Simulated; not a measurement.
BaCd$_{2}$Sb$_{2}$:
Space group P-3m1 (No. 164); a = b = 4.8622 Å, c = 8.1404 Å, α = β = 90.00°, γ = 120.00°

| atom | site | symmetry | x | y | z |
|---|---|---|---|---|---|
| Ba | 1a | -3m. | 0.0000 | 0.0000 | 0.0000 |
| Cd | 2d | 3m. | 0.3333 | 0.6667 | 0.3671 |
| Sb | 2d | 3m. | 0.6667 | 0.3333 | 0.2624 |

Relaxed at zero pressure with PBE in a plane-wave PAW code.

The volume is lowered by 3 % and shape and atoms relax at that volume. What pressure results, and how do the axes share the change?

1.2 GPa; a -1.0 %, b -1.0 %, c -1.1 %; the energy rises by 4 meV/atom.

Give the new structure.


Space group P-3m1 (No. 164); a = b = 4.8160 Å, c = 8.0485 Å, α = β = 90.00°, γ = 120.00°

```csv
atom,site,symmetry,x,y,z
Ba,1a,-3m.,0.0000,0.0000,0.0000
Cd,2d,3m.,0.3333,0.6667,0.3671
Sb,2d,3m.,0.6667,0.3333,0.2607
```

The phase is kept; no other phase was compared at this pressure.

The workflow started from a Materials Project entry (that database holds measured and hypothetical structures alike); the Crystallography Open Database copy checked does not list it. Whether it is the stable phase at ambient conditions was not checked. The cell was relaxed with PBE under the symmetry of its start; of distortions, only those at the zone centre were tested. Scalar-relativistic: spin–orbit coupling is off unless named, which matters more the heavier the elements.

Potentials: the later of the program's two PAW sets.
